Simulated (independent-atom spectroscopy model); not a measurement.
Simulated: angle-resolved photoelectron peak ratio of a uniform film on a substrate, with effective attenuation lengths from TPP-2M inelastic mean free paths (nominal band gaps) corrected for elastic scattering by the single-scattering albedo, Dirac-Hartree-Slater cross sections, magic-angle geometry in the dipole approximation. Angles are from the surface normal. Film Ga₂O₃ (5.83 g/cm³) on Si (2.33 g/cm³), photon energy 1486.7 eV, peaks Ga 2p3/2 (film) and Si 2s (substrate).

Attenuation lengths: 0.715 nm for the film peak in the film, 2.03 nm for the substrate peak in the film and 2.75 nm in the substrate.

Question: The model is R = R∞·[1 − exp(−d/(L_f cos θ))]/exp(−d/(L_s cos θ)), with L_f and L_s the lengths of the film and substrate peaks in the film, and R∞ = 4.343 the ratio of the two bulk signals. How thick is the film?

```
emission angle (°)  film/substrate ratio
                 0                  97.4
                10                   102
                20                   119
                30                   158
                40                   252
```

Answer: d = 6.3 nm. At normal emission 1 − exp(−d/L_f) = 1.00 and exp(−d/L_s) = 0.0446, which gives R ≈ 97.4.
